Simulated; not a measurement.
Polymorphs of SrZrO$_{3}$, each relaxed with the unnamed program at the PBE level (PAW):

A: cubic perovskite (Pm-3m)
a = 4.383 Å, b = 4.383 Å, c = 4.383 Å, α = 90.00°, β = 90.00°, γ = 90.00°

```csv
atom,site,symmetry,x,y,z
Sr,1a,m-3m,0.0000,0.0000,0.0000
Zr,1b,m-3m,0.5000,0.5000,0.5000
O,3d,4/mm.m,0.0000,0.0000,0.5000
```

B: R3c
a = b = 5.8644 Å, c = 14.3076 Å, α = β = 90.00°, γ = 120.00°

```
atom  site  symmetry       x       y       z
----  ----  --------  ------  ------  ------
Sr      6a        3.  0.0000  0.0000  0.2663
Zr      6a        3.  0.0000  0.0000  0.0115
O      18b         1  0.1003  0.3366  0.0909
```

Question: Rank these by energy per atom at 0 K (lowest first), as PBE gives it.

Answer: B (+0 meV/atom), A (+2570 meV/atom)

Question: Give each one's gap.

Answer: A no gap; B 3.73 eV.

Typed or built starts, not in the databases checked: B. Relaxed far from the usual cell of the phase: A. All cells were relaxed under the symmetry of their starts (and spin orders); stability against distortions was not tested throughout. Rows with no word on spin ran without spin polarisation. Spin–orbit coupling is left out wherever it is not named.

Energies hold the estimated change up to a 700 eV cutoff; steps of a few meV lie near the error of the meshes.

Potentials: the later of the program's two PAW sets.
